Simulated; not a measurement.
Starting cell, TiPbO3 (cubic perovskite):

```
CELL_PARAMETERS angstrom
      3.91924     0.00000     0.00000
      0.00000     3.91924     0.00000
      0.00000     0.00000     3.91924
ATOMIC_POSITIONS crystal
  Pb 0.00000 0.00000 0.00000
  Ti 0.50000 0.50000 0.50000
  O  0.00000 0.50000 0.50000
  O  0.50000 0.50000 0.00000
  O  0.50000 0.00000 0.50000
```

In this cell atom 5 (O, nearest neighbour Ti at 1.960 Å; its periodic images, 3.9 Å or more away, move with it) is moved by u·(1.000, 0.000, 0.000) + v·(0.000, 0.000, 1.000); the rest is frozen.

Computed with PBEsol (plane waves to 420 eV, PAW, scalar-relativistic). k mesh 7×7×7 (Γ-centred), Fermi-Dirac smearing 0.05 eV. E stands for the smeared free energy. Spin-orbit coupling is left out, though Pb is heavy. This is a high-temperature form of TiPbO3. TiPbO3 is run without spin polarisation. TiPbO3 was relaxed with its symmetry unable to fall. The zero of ΔE is the undisplaced structure. Axes are in Å.

**Question.** Estimate the ΔE (meV/cell) for all points of the grid u = -0.490, -0.327, -0.163, 0.000, 0.163, 0.327, 0.490 by v = -0.490, -0.327, -0.163, 0.000, 0.163, 0.327, 0.490.

**Answer.** ΔE (meV/cell), with u across and v down:

```csv
v \ u,-0.490,-0.327,-0.163,0.000,0.163,0.327,0.490
-0.490,1170,739,521,455,521,739,1170
-0.327,739,410,239,187,239,410,739
-0.163,521,239,89,44,89,239,521
0.000,455,187,44,0,44,187,455
0.163,521,239,89,44,89,239,521
0.327,739,410,239,187,239,410,739
0.490,1170,739,521,455,521,739,1170
```

(A displaced cell: forces are minus the slopes of the energy, force constants its curvatures, and phonons follow from these.)
